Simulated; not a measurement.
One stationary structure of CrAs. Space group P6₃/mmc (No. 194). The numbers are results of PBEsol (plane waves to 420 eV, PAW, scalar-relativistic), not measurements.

```cif
data_As2Cr2
_chemical_formula_sum 'Cr2 As2'
_space_group_name_H-M_alt 'P 1'
_space_group_IT_number 1
_cell_length_a 4.25886
_cell_length_b 4.25886
_cell_length_c 4.92560
_cell_angle_alpha 90.000
_cell_angle_beta 90.000
_cell_angle_gamma 120.000
loop_
_space_group_symop_operation_xyz
  'x, y, z'
loop_
_atom_site_label
_atom_site_type_symbol
_atom_site_fract_x
_atom_site_fract_y
_atom_site_fract_z
_atom_site_occupancy
Cr1 Cr 0.66667 0.33333 0.25000 1
Cr2 Cr 0.33333 0.66667 0.75000 1
As1 As 0.66667 0.33333 0.75000 1
As2 As 0.33333 0.66667 0.25000 1
```

| Quantity | Value |
|---|---|
| Volume per atom | 19.34 Å³ |
| Density | 5.45 g/cm³ |
| Band gap | zero (metallic) |
| Density of states at the Fermi level | about 0.53 states/eV/atom (0.05 eV Fermi–Dirac broadening, 13×13×10 k-mesh) |
| Magnetic moment | net 1.47 μB/atom, ferromagnetic |
| Shortest distances | As–Cr 2.46 Å; Cr–Cr 3.48 Å; As–As 3.48 Å |
| k-mesh | 13×13×10 |

Spin state reached: ferromagnetic (net 1.47 μB/atom), from parallel starting moments; other spin orders were not run from this start.

The run could not lose the symmetry of its start.

The first start was generated by placing the elements on the sites of a structure type. The result is a hypothetical polymorph, in which each Cr has five As neighbours. It is neither the NiAs type, which has the same space group, nor the orthorhombic MnP type in which CrAs is known; both have six-coordinate Cr.
